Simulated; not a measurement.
Here is the system:

Ba₂HfS₄:
```
CELL_PARAMETERS angstrom
     -2.47310     2.47310     7.90161
      2.47310    -2.47310     7.90161
      2.47310     2.47310    -7.90161
ATOMIC_POSITIONS crystal
  Ba 0.35782 0.35782 0.00000
  Ba 0.64218 0.64218 0.00000
  Hf 0.00000 0.00000 0.00000
  S  0.50000 0.00000 0.50000
  S  0.00000 0.50000 0.50000
  S  0.83788 0.83788 0.00000
  S  0.16212 0.16212 0.00000
```

This is the r²SCAN-relaxed structure.

Question: All from DFT-r²SCAN with PAW potentials, unless another level is named. Give the Bader charges.

Answer: Ba +1.53, Hf +2.25, S -1.37 to -1.29 e.

Space group I4/mmm. The workflow started from a Materials Project entry (that database holds measured and hypothetical structures alike); the Crystallography Open Database copy checked does not list it. Its standing as an ambient phase is unchecked. The r²SCAN relaxation kept the symmetry of its start; whether a distortion lowers the energy is not shown. No spin polarisation was allowed. Scalar-relativistic: spin–orbit coupling is off unless named, which matters more the heavier the elements.

Potentials: the later of the program's two PAW sets.
